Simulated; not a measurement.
ScPtN2 (R-3m) was relaxed and computed twice (plane waves, PAW), once with PBEsol and once with r²SCAN.

```csv
,run 1,run 2
cell,"a = b = 3.190 Å, c = 17.959 Å, α = β = 90.00°, γ = 120.00°","a = b = 3.239 Å, c = 17.919 Å, α = β = 90.00°, γ = 120.00°"
ΔH_f (eV/atom),-0.29,-0.33
B₀ by P(V) fit (GPa),118,110
```

Problem. Which run used which functional?

Solution. Run 1 is PBEsol, run 2 is r²SCAN.

Typed or built starts, not in the databases checked: ScPtN2, R-3m (Sc on 3b, Pt on 3a, N on 6c). All cells were relaxed under the symmetry of their starts (and spin orders); stability against distortions was not tested throughout. Rows with no word on spin ran without spin polarisation. Scalar-relativistic: spin–orbit coupling is off unless named, which matters more the heavier the elements.

Potentials: the later of the program's two PAW sets.

The program is a plane-wave DFT code.

Formation energies count from the lowest solids of the elements computed at the same level, not from gases.
